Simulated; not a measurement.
The cell whose phonons are given is a generated cell of Pt: the first start was made by placing the elements on the sites of a structure type, and the end was not matched to a known phase here, so it may be hypothetical. Known forms of Pt include space group No. 225.

Phonons of a relaxed structure of Pt by density-functional perturbation theory (low response-accuracy setting, no LO–TO term) at Γ and zone-boundary points with q components 0 or ½ of the primitive reciprocal vectors. Calculation: r2SCAN (plane waves to 500 eV, PAW, scalar-relativistic). Γ-centred k-mesh 22×22×22, Fermi–Dirac smearing 0.05 eV. The values are rounded to 5 cm⁻¹; in metals and narrow-gap cells they move by 10 % and more with mesh and smearing.

```xyz
1
Lattice="-1.5699 1.5699 1.5699 1.5699 -1.5699 1.5699 1.5699 1.5699 -1.5699" Properties=species:S:1:pos:R:3 pbc="T T T"
Pt     0.0000     0.0000     0.0000
```

Space group Im-3m (No. 229), bcc (W type).

| q | wavenumbers (cm⁻¹; i marks imaginary) |
|---|---|
| Γ | 0 (×3) |
| N (½, 0, 0) | 30i, 115, 175 |
| H (½, ½, ½) | 140 (×3) |

It is dynamically unstable: imaginary modes at N (½, 0, 0) (30i cm⁻¹).

Following the mode at N (½, 0, 0): The pattern moves Pt by 1.00 (largest amplitude of each element, relative to the largest of all) and lowers the symmetry to Cmcm (No. 63) in a cell of 2 atoms. On relaxation it does not go back: it reaches Fm-3m (No. 225), fcc (Cu type), 0.09 eV/atom below the parent; volume -1.2 %.

```cif
data_Pt4
_chemical_formula_sum 'Pt4'
_space_group_name_H-M_alt 'Fm-3m'
_space_group_IT_number 225
_space_group_name_Hall '-F 4 2 3'
_cell_length_a 3.94026
_cell_length_b 3.94026
_cell_length_c 3.94026
_cell_angle_alpha 90.000
_cell_angle_beta 90.000
_cell_angle_gamma 90.000
loop_
_atom_site_label
_atom_site_type_symbol
_atom_site_symmetry_multiplicity
_atom_site_Wyckoff_symbol
_atom_site_fract_x
_atom_site_fract_y
_atom_site_fract_z
_atom_site_occupancy
Pt1 Pt 4 a 0.00000 0.00000 0.00000 1
```
(The calculation used a cell of 1 atom; values per cell refer to that cell.)

No spin polarisation in the result.
